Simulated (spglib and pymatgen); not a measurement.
Space group P6₃/mmc (No. 194); a = 3.3486 Å, b = 3.3486 Å, c = 12.8881 Å, α = 90.00°, β = 90.00°, γ = 120.00°

```json
[
 {"atom": "Li", "site": "2a", "symmetry": "-3m.", "x": "0.0000", "y": "0.0000", "z": "0.0000"},
 {"atom": "Ta", "site": "2b", "symmetry": "-6m2", "x": "0.0000", "y": "0.0000", "z": "0.2500"},
 {"atom": "S", "site": "4f", "symmetry": "3m.", "x": "0.3333", "y": "0.6667", "z": "0.1279"}
]
```

### Question
List the spots of the zero-order Laue zone for the beam along [101].

### Answer
one of each Friedel pair, out to 0.94 1/Å (kinematic intensities, thin crystal, no double diffraction; above 0.5 % of the strongest):

```json
[
 {"hkl": "010", "g (1/Å)": "0.345", "d (Å)": "2.900", "I (%)": "100"},
 {"hkl": "1 0 -1", "g (1/Å)": "0.353", "d (Å)": "2.829", "I (%)": "61"},
 {"hkl": "1 -1 -1", "g (1/Å)": "0.353", "d (Å)": "2.829", "I (%)": "61"},
 {"hkl": "2 -1 -2", "g (1/Å)": "0.617", "d (Å)": "1.620", "I (%)": "74"},
 {"hkl": "020", "g (1/Å)": "0.690", "d (Å)": "1.450", "I (%)": "35"},
 {"hkl": "2 0 -2", "g (1/Å)": "0.707", "d (Å)": "1.415", "I (%)": "53"},
 {"hkl": "2 -2 -2", "g (1/Å)": "0.707", "d (Å)": "1.415", "I (%)": "53"},
 {"hkl": "1 2 -1", "g (1/Å)": "0.916", "d (Å)": "1.092", "I (%)": "5.6"},
 {"hkl": "1 -3 -1", "g (1/Å)": "0.916", "d (Å)": "1.092", "I (%)": "5.6"},
 {"hkl": "2 1 -2", "g (1/Å)": "0.925", "d (Å)": "1.081", "I (%)": "31"},
 {"hkl": "2 -3 -2", "g (1/Å)": "0.925", "d (Å)": "1.081", "I (%)": "31"},
 {"hkl": "3 -1 -3", "g (1/Å)": "0.942", "d (Å)": "1.062", "I (%)": "4.4"},
 {"hkl": "3 -2 -3", "g (1/Å)": "0.942", "d (Å)": "1.062", "I (%)": "4.4"}
]
```

Structure: Materials Project mp-1206881, relaxed with DFT. Analysis: spglib and pymatgen, 0.01 Å.
